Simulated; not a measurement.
One crystal and one scan (energy against volume) at two levels, PBEsol (plane waves to 420 eV, PAW, scalar-relativistic) and PBE (plane waves to 420 eV, PAW, scalar-relativistic), each from its own relaxed cell and on its own mesh. The cell shown is that of PBEsol.

TiPbO$_{3}$ (cubic perovskite)

```xyz
5
Lattice="3.9195 0.0000 0.0000 0.0000 3.9195 0.0000 0.0000 0.0000 3.9195" Properties=species:S:1:pos:R:3 pbc="T T T"
Pb     0.0000     0.0000     0.0000
Ti     1.9598     1.9598     1.9598
O      0.0000     1.9598     1.9598
O      1.9598     1.9598     0.0000
O      1.9598     0.0000     1.9598
```

The volume is varied about the relaxed value V₀ at fixed cell shape. Symmetry pins the atoms to their sites.

Energies are smeared free energies. Spin-orbit coupling is left out, though Pb is heavy. The PAW data are the program's earlier set. This is a high-temperature form of TiPbO3. TiPbO3 is run without spin polarisation. TiPbO3 was relaxed with its symmetry unable to fall. Percentages come from the unrounded values. Both scans cover V/V₀ from 0.900 to 1.100.

Results of PBEsol:

Lattice constant a (Å): 3.920
Band gap of the relaxed cell, no spin-orbit coupling (eV): 1.58
Pressure at the smallest volume (GPa): 25.4
Energy cost of the largest compression (meV/atom): 86.8
Energy cost of the largest expansion (meV/atom): 60.2
Bulk modulus B₀ (third-order Birch-Murnaghan fit) (GPa): 190.7
Pressure for 5 % compression (fit) (GPa): 11.0

Q: Estimate the PBE values.

A: 
```
quantity                                                     PBE     PBEsol − PBE
---------------------------------------------------------  -----  ---------------
Lattice constant a (Å)                                     3.967  -0.047 (-1.2 %)
Band gap of the relaxed cell, no spin-orbit coupling (eV)   1.66     -0.08 (-5 %)
Pressure at the smallest volume (GPa)                       23.1     +2.3 (+10 %)
Energy cost of the largest compression (meV/atom)           81.7    +5.1 (+6.3 %)
Energy cost of the largest expansion (meV/atom)             56.6    +3.6 (+6.3 %)
Bulk modulus B₀ (third-order Birch-Murnaghan fit) (GPa)    173.1    +17.6 (+10 %)
Pressure for 5 % compression (fit) (GPa)                    10.0     +1.0 (+10 %)
```

PBEsol gives the higher value for: pressure at the smallest volume; energy cost of the largest compression; energy cost of the largest expansion; bulk modulus B₀; pressure for 5 % compression. PBEsol gives the lower value for: lattice constant a; band gap of the relaxed cell, no spin-orbit coupling. For the lattice constant a the reference is 3.93 Å (measured at or taken to low temperature; as given in D. I. Bilc, R. Orlando, R. Shaltaf et al., Physical Review B (2008), arXiv:0805.0753): PBEsol lies nearer.  Neither level is exact: the differences show how much the result hangs on the functional.

(Under strain, the slope of the energy per volume gives the stress and its curvature an elastic modulus.)
